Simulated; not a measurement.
With DFT-r²SCAN with PAW potentials, HfO$_{2}$ in the orthorhombic phase (Pbca; Hf on 8c, O on 8c, O on 8c) relaxes to a = 5.064 Å, b = 10.013 Å, c = 5.230 Å. O on 8c has 3 nearest neighbours from 2.04 Å (trigonal planar). Against the elements it lies at -3.75 eV/atom, with no fitted shifts.

It is gapped at this level: 4.83 eV (indirect). HSE06 on the same cell gives 5.97 eV. Gap from r²SCAN with spin–orbit coupling: 4.82 eV. The electron mass is 0.97, 0.97, 2.4 mₑ (principal values). The hole mass is 1.5, 1.9, 6.1 mₑ (principal values).

An equation-of-state fit gives a bulk modulus of 234 GPa. The elastic constants imply a Debye temperature near 510 K. Bader charges are Hf +2.74, O -1.37 to -1.36 e.

The first step of the workflow began from a Materials Project structure, measured or hypothetical; the Crystallography Open Database files this formula in space group No. 61, but the cells were not matched. It is not the phase usual at ambient conditions (space group No. 14, 29). The r²SCAN relaxation kept the symmetry of its start; whether a distortion lowers the energy is not shown. The run is not spin-polarised. The references are the lowest solids computed at this level, not always the standard phases (solids in place of the gases). Spin–orbit coupling is left out wherever it is not named.

Potentials: the earlier of the program's two PAW sets. The files were generated under PBE; for other functionals the program regenerates the frozen cores, and for LDA and PBEsol the local potential too.
